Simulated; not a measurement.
Input file for the program:

Input:
```yaml
crystal:
  lattice:
    - [7.5013580965, 0.0, 0.0]
    - [-3.7506790482, 6.4963666744, 0.0]
    - [0.0, 0.0, 4.8876014905]
  atoms:
    - { symbol: Re, position: [0.3333333333, 0.6666666667, 0.0857688231] }
    - { symbol: Re, position: [0.6666666667, 0.3333333333, 0.5857688231] }
    - { symbol: Re, position: [0.7544493327, 0.8772246664, 0.2523150543] }
    - { symbol: Re, position: [0.8772246664, 0.7544493327, 0.7523150543] }
    - { symbol: Re, position: [0.1227753336, 0.8772246664, 0.2523150543] }
    - { symbol: Re, position: [0.2455506673, 0.1227753336, 0.7523150543] }
    - { symbol: Re, position: [0.1227753336, 0.2455506673, 0.2523150543] }
    - { symbol: Re, position: [0.8772246664, 0.1227753336, 0.7523150543] }
    - { symbol: Re, position: [0.9086815827, 0.4543407913, 0.0491110692] }
    - { symbol: Re, position: [0.4543407913, 0.9086815827, 0.5491110692] }
    - { symbol: Re, position: [0.5456592087, 0.4543407913, 0.0491110692] }
    - { symbol: Re, position: [0.0913184173, 0.5456592087, 0.5491110692] }
    - { symbol: Re, position: [0.5456592087, 0.0913184173, 0.0491110692] }
    - { symbol: Re, position: [0.4543407913, 0.5456592087, 0.5491110692] }
    - { symbol: B, position: [0.3793662511, 0.1896831256, 0.3406376022] }
    - { symbol: B, position: [0.1896831256, 0.3793662511, 0.8406376022] }
    - { symbol: B, position: [0.8103168744, 0.1896831256, 0.3406376022] }
    - { symbol: B, position: [0.6206337489, 0.8103168744, 0.8406376022] }
    - { symbol: B, position: [0.8103168744, 0.6206337489, 0.3406376022] }
    - { symbol: B, position: [0.1896831256, 0.8103168744, 0.8406376022] }
kpoints:
  mp_grid: { grid: [7, 7, 9] }
hamiltonian:
  xc: r2scan
  pseudopotentials: { kind: paw }
scf:
  occupations: { method: gaussian, width: 0.05 }
relax:
  f_tol: 0.002
  max_steps: 60
  cell: { stress_tol: 0.03 }
output: { eigenvalues: true }
```

Output (shortened):

```
Pseudopotential: Re, paw, valence charge 15
Pseudopotential: B, paw, valence charge 3
Functional definition: r2SCAN
Crystal: 20 atoms, lattice volume = 238.181 Å³
Basis set: ecut = 500 eV, 6107 PW (Γ), exchange–correlation on 240×240×144 points (64 copies of the dense FFT grid, shifted against one another)
Bands: 137, of which v1, the nominal top of the filled ones, is band 114 counted from 1 (113 counted from 0)
Symmetry: 12 space group operations
Space group: P63mc (ITA 186), of the structure as read, at distance tolerance 6.2e-5 Å
k-points: 40 of 441 (time reversal used)
SCF 1 converged in 8 iterations: F = -153275.549347 eV  dr2 = 6.22e-8
relax step   1: F+E_penalty+E_count = -153275.54934672 eV  Δ(F+E_penalty+E_count) = +0.000e0 eV  max|allowed force component| = 1.246e-2 eV/Å  Δτ_max = 0.0000 Å  P = -0.033 GPa  Ω = 238.181 Å³  (8 SCF iters, dr2 threshold 1.00e-7 eV, accepted)
Crystal: 20 atoms, lattice volume = 238.132 Å³
SCF 2 converged in 6 iterations: F = -153275.549347 eV  dr2 = 4.75e-9
relax step   2: F+E_penalty+E_count = -153275.54934717 eV  Δ(F+E_penalty+E_count) = -4.557e-7 eV  max|allowed force component| = 1.377e-2 eV/Å  Δτ_max = 0.0010 Å  P = +0.050 GPa  Ω = 238.132 Å³  energy of the carried Pulay correction = +1.162e-5 eV  (6 SCF …
Crystal: 20 atoms, lattice volume = 238.161 Å³
SCF 3 converged in 8 iterations: F = -153275.549392 eV  dr2 = 7.83e-12
relax step   3: F+E_penalty+E_count = -153275.54939226 eV  Δ(F+E_penalty+E_count) = -4.555e-5 eV  max|allowed force component| = 1.668e-3 eV/Å  Δτ_max = 0.0004 Å  P =  0.000 GPa  Ω = 238.161 Å³  energy of the carried Pulay correction = +4.607e-6 eV  (8 SCF iters, accepted)
Crystal: 20 atoms, lattice volume = 238.161 Å³
SCF 4 converged in 2 iterations: F = -153275.549390 eV  dr2 = 1.07e-11
relax step   4: F+E_penalty+E_count = -153275.54939015 eV  Δ(F+E_penalty+E_count) = +2.113e-6 eV  max|allowed force component| = 1.668e-3 eV/Å  Δτ_max = 0.0000 Å  P = -0.001 GPa  Ω = 238.161 Å³  stress off target by 2.85e-3 GPa  SCF on the basis re-selected …
SCF converged after 2 iterations
Stability not checked: this state was not tested for a lower state beside it, because too few of the mixer's solves of this state at the end of the SCF gave a …
Free energy (F): -153275.549390 eV
Harris-Foulkes:  -153275.549390 eV  (|F-HF|=0.00e0)
Internal energy: -153275.535726 eV  (E = F + TS)
E sigma→0 (E₀):  -153275.542558 eV
Entropy (-TS):   -0.013664 eV (-0.683 meV/atom)
Fermi energy:    23.226926 eV
--- Per-component energies (eV) ---
  E_band       = -1228.378704
  E_kinetic    = 7892.842501
  E_local      = -11393.345519  (includes V_loc(G=0)·N_el)
  E_nonlocal   = 756.541664
  E_hartree    = 4142.945527
  E_xc         = -5613.577381
  E_vxc        = -5030.144397  (∫ρ·V_xc dr)
  E_paw        = -122128.576033  (= ΣΔE_a)
  E_vpaw       = -2001.392120  (= ΣTr[D̂ρ^β])
  E_aug_tail   = -0.000494  (compensation charges beyond the density's cutoff)
  E_vtau       = 261.228656  (kinetic-family band-sum trace: ∫τ·v_τ [+ j·A + Jᵃ·Aᵃ] dr)
  E_ewald      = -26925.663151
  E_core_change = -6.702841  (= ΣΔE_core)
  E_smearing   = -0.013664  (= −TS)
  E_closure    = 0.000000  (closes the sum)
  Σ components = -153275.549390   (vs F -153275.549390, Δ=0.00e0)
--- Forces (eV/Å), atoms counted from 1 ---
  atom   1  Re     0.00000000     0.00000000    -0.00166913
  atom   2  Re     0.00000000     0.00000000    -0.00166913
  atom   3  Re     0.00033769     0.00019497     0.00013591
  atom   4  Re     0.00000000     0.00038994     0.00013591
  atom   5  Re    -0.00033769     0.00019497     0.00013591
  atom   6  Re    -0.00033769    -0.00019497     0.00013591
  atom   7  Re     0.00000000    -0.00038994     0.00013591
  atom   8  Re     0.00033769    -0.00019497     0.00013591
  atom   9  Re     0.00061229     0.00035351     0.00020657
  atom  10  Re     0.00000000     0.00070701     0.00020657
  atom  11  Re    -0.00061229     0.00035351     0.00020657
  atom  12  Re    -0.00061229    -0.00035351     0.00020657
  atom  13  Re     0.00000000    -0.00070701     0.00020657
  atom  14  Re     0.00061229    -0.00035351     0.00020657
  atom  15  B      0.00049423     0.00028534     0.00020990
  atom  16  B      0.00000000     0.00057069     0.00020990
  atom  17  B     -0.00049423     0.00028534     0.00020990
  atom  18  B     -0.00049423    -0.00028534     0.00020990
  atom  19  B      0.00000000    -0.00057069     0.00020990
  atom  20  B      0.00049423    -0.00028534     0.00020990
  max |Σ_I F_I| component: 2.40e-5 eV/Å
--- Stress (GPa, compression-positive) ---
        0.000674       0.000000       0.000000
        0.000000       0.000674       0.000000
        0.000000       0.000000      -0.002853
  P = ⅓ Tr σ = -0.0005 GPa (-0.005 kbar)
--- Band table (eV; the first three rows and the last of 40) ---
  k-point 0: bands = ["-59.2301", "-59.1789", "-59.1789", "-59.1648", "-59.1262", "-59.1262", "-59.0535", "-59.0432", "-59.0230", "-58.9873", "-58.9873", "-58.9854", "-58.9660", "-58.9660", "-21.0187", "-20.8566", "-20.8566", "-20.8477", "-20.8103", …
  k-point 1: bands = ["-59.2280", "-59.1773", "-59.1773", "-59.1666", "-59.1278", "-59.1278", "-59.0535", "-59.0437", "-59.0218", "-58.9866", "-58.9866", "-58.9865", "-58.9666", "-58.9666", "-20.9984", "-20.8727", "-20.8727", "-20.8702", "-20.7963", …
  k-point 2: bands = ["-59.2221", "-59.1728", "-59.1728", "-59.1718", "-59.1325", "-59.1325", "-59.0531", "-59.0450", "-59.0185", "-58.9897", "-58.9847", "-58.9847", "-58.9684", "-58.9684", "-20.9486", "-20.9099", "-20.8864", "-20.8864", "-20.8146", …
  k-point 39: bands = ["-59.1954", "-59.1931", "-59.1574", "-59.1563", "-59.1544", "-59.1482", "-59.0485", "-59.0481", "-59.0111", "-59.0041", "-58.9776", "-58.9769", "-58.9734", "-58.9727", "-21.0074", "-21.0049", "-20.8581", "-20.8420", "-20.8328", …
--- Relaxed structure (3 steps of the walk, 2 accepted, 1 SCFs on fresh bases) ---
  F+E_penalty+E_count = -153275.54939015 eV   max|allowed force component| = 1.668e-3 eV/Å   (the final SCF, on the basis selected at the relaxed cell)
  cell:  # Å, volume = 238.1612 Å³
    - [7.501316191810564, -2.8867289368447113e-11, 0.0]
    - [-3.750658095880282, 6.496330383941925, 0.0]
    - [0.0, 0.0, 4.8872589418121315]
  atoms:
    - { symbol: Re, position: [0.33333333333333337, 0.6666666666666669, 0.08576831927353695] }
    - { symbol: Re, position: [0.6666666666666667, 0.33333333333333337, 0.585768319273537] }
    - { symbol: Re, position: [0.7545183588495546, 0.8772591794247774, 0.2523097912354229] }
    - { symbol: Re, position: [0.8772591794247773, 0.7545183588495545, 0.7523097912354229] }
    - { symbol: Re, position: [0.12274082057522284, 0.8772591794247774, 0.2523097912354229] }
    - { symbol: Re, position: [0.24548164115044552, 0.12274082057522277, 0.7523097912354229] }
    - { symbol: Re, position: [0.12274082057522276, 0.24548164115044555, 0.2523097912354229] }
    - { symbol: Re, position: [0.8772591794247773, 0.12274082057522279, 0.7523097912354229] }
    - { symbol: Re, position: [0.9086164108834534, 0.4543082054417267, 0.04910774987791524] }
    - { symbol: Re, position: [0.4543082054417266, 0.9086164108834534, 0.5491077498779153] }
    - { symbol: Re, position: [0.5456917945582733, 0.45430820544172673, 0.04910774987791524] }
    - { symbol: Re, position: [0.09138358911654673, 0.5456917945582735, 0.5491077498779153] }
    - { symbol: Re, position: [0.5456917945582735, 0.09138358911654666, 0.04910774987791524] }
    - { symbol: Re, position: [0.45430820544172673, 0.5456917945582734, 0.5491077498779153] }
    - { symbol: B, position: [0.37942116490127725, 0.18971058245063865, 0.34064635252881637] }
    - { symbol: B, position: [0.18971058245063865, 0.3794211649012773, 0.8406463525288165] }
    - { symbol: B, position: [0.8102894175493613, 0.18971058245063863, 0.34064635252881637] }
    - { symbol: B, position: [0.6205788350987228, 0.8102894175493615, 0.8406463525288165] }
    - { symbol: B, position: [0.8102894175493613, 0.6205788350987227, 0.34064635252881637] }
    - { symbol: B, position: [0.18971058245063865, 0.8102894175493615, 0.8406463525288165] }
```

Cost: about 12 core-minutes (a rough figure) on shared cores.

Space group P6_3mc. The workflow started from a Materials Project entry (that database holds measured and hypothetical structures alike); the Crystallography Open Database copy checked does not list it. Its standing as an ambient phase is unchecked. The r²SCAN relaxation kept the symmetry of its start; its stability against distortions is not shown here. The run is not spin-polarised. Spin–orbit coupling is left out wherever it is not named.

Potentials: the later of the program's two PAW sets.

The program is a plane-wave DFT code.
